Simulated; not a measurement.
SiO2:
```yaml
crystal:
  lattice:
    - [4.18023, 0.00000, 0.00000]
    - [0.00000, 4.18023, 0.00000]
    - [0.00000, 0.00000, 2.66159]
  atoms:
    - { symbol: Si, position: [0.00000, 0.00000, 0.00000] }
    - { symbol: Si, position: [0.50000, 0.50000, 0.50000] }
    - { symbol: O, position: [0.30628, 0.30628, 0.00000] }
    - { symbol: O, position: [0.80628, 0.19372, 0.50000] }
    - { symbol: O, position: [0.19372, 0.80628, 0.50000] }
    - { symbol: O, position: [0.69372, 0.69372, 0.00000] }
```

Relaxed with HSE06. Special points in fractions of this cell's reciprocal vectors: Γ (0.000, 0.000, 0.000); X (0.000, 0.500, 0.000); M (0.500, 0.500, 0.000); Z (0.000, 0.000, 0.500); R (0.000, 0.500, 0.500); A (0.500, 0.500, 0.500).

Task: List the band energies nearest the valence-band maximum at these points for the unnamed program at the HSE06 level (PAW).

Result: In eV from the valence-band maximum; about four levels below and three above (degenerate sets whole), none deeper than 8.9 eV; points with the same levels are listed once.

| k | below | above |
|---|---|---|
| Γ | -2.42 -0.83 -0.83 0.00 | 7.77 8.77 10.68 10.68 |
| X | -2.60 -2.60 -1.09 -1.09 | 9.98 9.98 11.28 11.28 |
| M | -2.70 -2.70 -2.44 -2.44 | 9.65 9.65 12.34 12.34 |
| Z | -3.24 -3.24 -2.85 -2.85 | 11.44 11.44 15.01 15.01 |
| R | -2.29 -2.29 -1.86 -1.86 | 11.05 11.05 12.10 12.10 |
| A | -1.82 -1.82 -1.67 -1.67 | 9.39 9.39 13.20 13.20 |

Space group P4_2/mnm (rutile). This is a known high-pressure phase of the composition, computed here at zero pressure and temperature. Symmetry was held in the HSE06 relaxation; its stability against distortions is not shown here. The hybrid was solved on a coarse mesh, the path and, where they were found, the r²SCAN edge points; its band edges are the extreme levels among these.

Potentials: the later of the program's two PAW sets.
